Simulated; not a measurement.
Putting Na into ScCl

Method: DFT PBE+D3(BJ), scalar-relativistic, plane waves, PAW.

Plane waves to 420 eV, a k mesh through Γ of 12×12×12 on the computed 4-atom cell and Gaussian smearing (0.10 eV); no spin polarisation for the host; each changed cell takes a mesh and smearing chosen by its own gap and starts from the host's moments or customary ones, or runs without spin. Cells and atoms are relaxed to the nearest stationary point that keeps the symmetry of their start (forces under 0.02 to 0.04 eV/Å, stress under 0.1 to 0.2 GPa); energies are at zero smearing, without zero-point or thermal terms.

Relaxed host (gap on the mesh 0 eV):

```
Sc Cl
1.0
     1.73101    0.99940    8.81883
    -1.73101    0.99940    8.81883
     0.00000   -1.99880    8.81883
Sc Cl
2 2
Cartesian
  0.0000 0.0000 5.6711
  0.0000 0.0000 20.7854
  0.0000 0.0000 10.3535
  0.0000 0.0000 16.1030
```

Cases: (1) 1 Na in a 1×1×1 repeat of the cell, at (0.000 0.000 0.000) in fractions of that repeat, 2.52 Å from the nearest atom of the relaxed host; (2) 1 Na in a 1×1×1 repeat of the cell, at (0.917 0.917 0.157) in fractions of that repeat, 2.10 Å from the nearest atom of the relaxed host.

The table gives the energy per Na taken from Na metal (negative: uptake is favourable), the mean voltage, the swelling and the final surroundings.

```
case formula energy per Na (eV) mean voltage (V)  ΔV (%) principal strains (%) nearest host atoms of the first Na gap (eV)
   1  NaSc2Cl2               -0.60              0.60   +11.8        +10.5 +0.6 +0.6                  6 (Cl) from 2.69 Å         0
   2  NaSc2Cl2               -0.60              0.60   +11.8        +10.6 +0.5 +0.5                  6 (Cl) from 2.69 Å         0
```

Each ion keeps what symmetry its start has, so a lower place off a symmetric site can be missed, above all for H.

Voltages count 1 electron per Na and hold for the ions inside the host, not for its break-up into other phases.

Relaxed structure of case 1, the lowest per ion:

```cif
data_structure
_symmetry_space_group_name_H-M 'R-3m:H'
_symmetry_Int_Tables_number 166
_cell_length_a 3.4831
_cell_length_b 3.4831
_cell_length_c 29.2258
_cell_angle_alpha 90.000
_cell_angle_beta 90.000
_cell_angle_gamma 120.000
_cell_volume 307.06
loop_
_atom_site_label
_atom_site_type_symbol
_atom_site_symmetry_multiplicity
_atom_site_Wyckoff_symbol
_atom_site_fract_x
_atom_site_fract_y
_atom_site_fract_z
_atom_site_occupancy
Sc1 Sc 6 c 0.33333 0.66667 0.87288 1
Cl1 Cl 6 c 0.66667 0.33333 0.72784 1
Na1 Na 3 a 0.00000 0.00000 0.00000 1
```

Spin polarisation was left out, and a magnetic state may lie lower.

Cost: 3 runs of about 7.1 core-minutes in all, on Arm Neoverse V2 (shared hosts).